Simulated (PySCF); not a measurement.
## CH8AlAs (SMILES [AsH3].[CH3][AlH2]): properties at several levels of theory

```json
[
 {"quantity": "dipole moment", "value": "3.49 D", "level": "B3LYP/def2-TZVP, PySCF", "conditions": "[1]"},
 {"quantity": "dipole moment", "value": "3.47 D", "level": "PBE/def2-TZVP, PySCF", "conditions": "[1]"},
 {"quantity": "highest occupied level", "value": "-7.31 eV", "level": "B3LYP/def2-TZVP, PySCF", "conditions": "[1]"},
 {"quantity": "highest occupied level", "value": "-6.27 eV", "level": "PBE/def2-TZVP, PySCF", "conditions": "[1]"},
 {"quantity": "mean static polarisability", "value": "76.9 bohr³", "level": "B3LYP/def2-TZVP, PySCF", "conditions": "[1]"},
 {"quantity": "mean static polarisability", "value": "80.0 bohr³", "level": "PBE/def2-TZVP, PySCF", "conditions": "[1]"},
 {"quantity": "orbital gap", "value": "6.79 eV", "level": "B3LYP/def2-TZVP, PySCF", "conditions": "[1]"},
 {"quantity": "orbital gap", "value": "5.15 eV", "level": "PBE/def2-TZVP, PySCF", "conditions": "[1]"}
]
```

[1] gas phase, geometry PBE0-D3(BJ)/def2-SVP.

Levels differ between rows, so values are not all on one footing.
